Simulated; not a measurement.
A starting guess for PbSe:

```xyz
2
Lattice="0.0000 3.3787 3.3787 3.3787 0.0000 3.3787 3.3787 3.3787 0.0000" Properties=species:S:1:pos:R:3 pbc="T T T"
Se     5.0680     5.0680     5.0680
Pb     0.0000     0.0000     0.0000
```

Question: What pressure does DFT-PBE with PAW potentials find here?

Answer: 2.2 GPa.

Question: Cell and atoms are relaxed under the start's symmetry. What changes?

Answer: The volume grows by 6.5 % and the energy changes by -16 meV/atom; space group F-43m. Structure at the end of this first relaxation, on a coarse k-mesh:
```xyz
2
Lattice="0.0000 3.4500 3.4500 3.4500 0.0000 3.4500 3.4500 3.4500 0.0000" Properties=species:S:1:pos:R:3 pbc="T T T"
Se     5.1750     5.1750     5.1750
Pb     0.0000     0.0000     0.0000
```

A made-up cell: these elements were put on the sites of a structure type; neither database checked (COD, Materials Project) lists it. It is not the phase usual at ambient conditions (space group No. 225). Symmetry was held in the PBE relaxation; its stability against distortions is not shown here. Scalar-relativistic: spin–orbit coupling is off unless named, which matters more the heavier the elements.

Potentials: the later of the program's two PAW sets.
